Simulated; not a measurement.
Consider the following.

BaCd$_{2}$Sb$_{2}$:
```
BaCd2Sb2
1.0
    4.86222     0.00000     0.00000
   -2.43111     4.21080     0.00000
    0.00000     0.00000     8.14044
Ba Cd Sb
1 2 2
Direct
  0.00000   0.00000   0.00000
  0.66667   0.33333   0.63285
  0.33333   0.66667   0.36715
  0.66667   0.33333   0.26245
  0.33333   0.66667   0.73755
```

This is the PBE-relaxed structure.

All from PBE in a plane-wave PAW code, unless another level is named. Estimate the electronic character.

no gap, with almost no states at the Fermi level (zero-gap or semimetallic).

Next, the formation energy from the elements (no fitted shifts)?

-564 meV/atom.

And the HSE06 gap on the PBE cell?

0.45 eV (a hybrid on a coarse mesh can open a false gap in a semimetal).

Space group P-3m1. The first step of the workflow began from a Materials Project structure, measured or hypothetical; the Crystallography Open Database copy checked does not list it. Whether it is the stable phase at ambient conditions was not checked. The PBE relaxation kept the symmetry of its start; of distortions, only those at the zone centre were tested. A small band overlap can be real or an error of a semilocal functional. The references are the lowest solids computed at this level, not always the standard phases. Scalar-relativistic: spin–orbit coupling is off unless named, which matters more the heavier the elements.

Potentials: the later of the program's two PAW sets.
